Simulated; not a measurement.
Li2CeP2:
```
CELL_PARAMETERS angstrom
      4.15187     0.00000     0.00000
     -2.07594     3.59563     0.00000
      0.00000     0.00000     6.65645
ATOMIC_POSITIONS crystal
  Li 0.66667 0.33333 0.37877
  Li 0.33333 0.66667 0.62123
  Ce 0.00000 0.00000 0.00000
  P  0.66667 0.33333 0.76872
  P  0.33333 0.66667 0.23128
```

Relaxed with r²SCAN. Special points in fractions of this cell's reciprocal vectors: Γ (0.000, 0.000, 0.000); M (0.500, 0.000, 0.000); K (0.333, 0.333, 0.000); A (0.000, 0.000, 0.500); L (0.500, 0.000, 0.500); H (0.333, 0.333, 0.500).

Q: List the band energies nearest the valence-band maximum at these points for the unnamed program at the r²SCAN level (PAW).

A: In eV from the valence-band maximum; about four levels below and three above (degenerate sets whole), none deeper than 8.9 eV; points with the same levels are listed once.

```csv
k,below,above
Γ,-1.41 -1.41 -0.16 0.00 0.00,0.95 1.13 1.13
M,-1.17 -1.10 -0.89 -0.53,1.06 1.07 1.09
K,-1.91 -1.91 -1.03 -1.03 -0.21,1.07 1.08 1.09 1.09
A,-1.32 -1.32 -0.15 -0.15,0.92 1.14 1.14
L,-1.48 -1.31 -0.21 -0.13,1.01 1.07 1.10
H,-1.59 -1.15 -0.91 -0.91,1.01 1.08 1.08
```

Space group P-3m1. The workflow started from a Materials Project entry (that database holds measured and hypothetical structures alike); the Crystallography Open Database copy checked does not list it. Its standing as an ambient phase is unchecked. Symmetry was held in the r²SCAN relaxation; of distortions, only those at the zone centre were tested. No spin polarisation was allowed. The 4f shell is in the valence. No Hubbard U is applied. Spin–orbit coupling is left out wherever it is not named.

Potentials: the later of the program's two PAW sets.
